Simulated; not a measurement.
## Pressure against volume in Pr3In

The cell was reached from a generator's guess, though it ends in a space group that the part of the Crystallography Open Database at hand lists for this formula.

Level of theory: DFT PBE, scalar-relativistic, plane waves, PAW, and for the lanthanide a 4f-in-core norm-conserving potential. The final run on the 4-atom cell used 660 eV, a Γ-centred 8×8×8 mesh, 0.10 eV smearing and no spin polarisation.

Space group Pm-3m (No. 221). a = 5.026 Å, b = 5.026 Å, c = 5.026 Å, α = 90.00°, β = 90.00°, γ = 90.00°
```json
{"atom": "Pr", "site": "3d", "symmetry": "4/mm.m", "x": "0.5000", "y": "0.0000", "z": "0.0000"}
{"atom": "In", "site": "1b", "symmetry": "m-3m", "x": "0.5000", "y": "0.5000", "z": "0.5000"}
```

The cell was set to several volumes, with shape and atoms relaxed at each where symmetry leaves them free. Pressure is positive in compression, and energies count from the lowest row. No row has a gap on its mesh.

```tsv
row	V (Å³/atom)	P (GPa)	ΔE (meV/atom)
1	27.934	6.79	71.8
2	28.886	4.68	38.2
3	29.838	?	?
4	30.791	1.34	3.9
5	31.743	0.01	0.0
6	32.695	-1.13	3.3
7	33.648	-2.13	13.0
8	34.917	-3.26	34.2
```

Problem. Find B = −V·ΔP/ΔV from rows 4 and 6 and from rows 1 and 2, and from the two its slope B′ and its value B0 at zero pressure.

Solution. Rows 4 and 6 give −(30.791 + 32.695)/2 × (-1.13 − (1.34))/(32.695 − 30.791) = 41.2 GPa at a mean pressure of 0.11 GPa. Rows 1 and 2 give −(27.934 + 28.886)/2 × (4.68 − (6.79))/(28.886 − 27.934) = 63.0 GPa at a mean pressure of 5.73 GPa. So B′ = (63.0 − 41.2)/(5.73 − (0.11)) = 3.88 and B0 = 41.2 − 3.88 × (0.11) = 40.8 GPa. A third-order Birch–Murnaghan fit to all the energies gives B0 = 40.6 GPa and B′ = 3.9.

Problem. Estimate the pressure and energy of row 3.

Solution. From row 5, V0 = 31.743 × (1 + (0.01)/40.8) = 31.751 Å³/atom. Murnaghan's form P = (B0/B′)·[(V0/V)^B′ − 1] gives (40.8/3.88) × [(31.751/29.838)^3.88 − 1] = 2.87 GPa; the computed pressure is 2.88 GPa, so the estimate is off by -0.01 GPa. The work of compression from row 4, with the mean of the two pressures, gives ΔE = 3.9 + (2.87 + 1.34)/2 × (30.791 − 29.838)/160.2 × 1000 = 16.4 meV/atom (1 eV/Å³ = 160.2 GPa); the computed value is 16.2 meV/atom.

All volumes keep the k mesh of the relaxed cell. A later test with randomly moved atoms came back to the same energy, though modes that don't fit the test's cell weren't probed.

The lanthanide is trivalent by construction, without f bands, f moments or other valences.

Wall-clock times, where recorded: PBE single point (7 runs, 4 atoms), 13 to 15 s each; PBE cell relaxation (2 runs, 4 to 8 atoms), 41 to 46 s each. They ran on one thread of Arm Neoverse V2. Launch command: `dft run input.yaml --threads 1 --pin off --max-ram 2816MiB --backend cpu --events-out ev --progress --plain --runs-dir out`. This isn't a like-for-like benchmark. The hosts were shared, so the times are rough. The program was a development build.
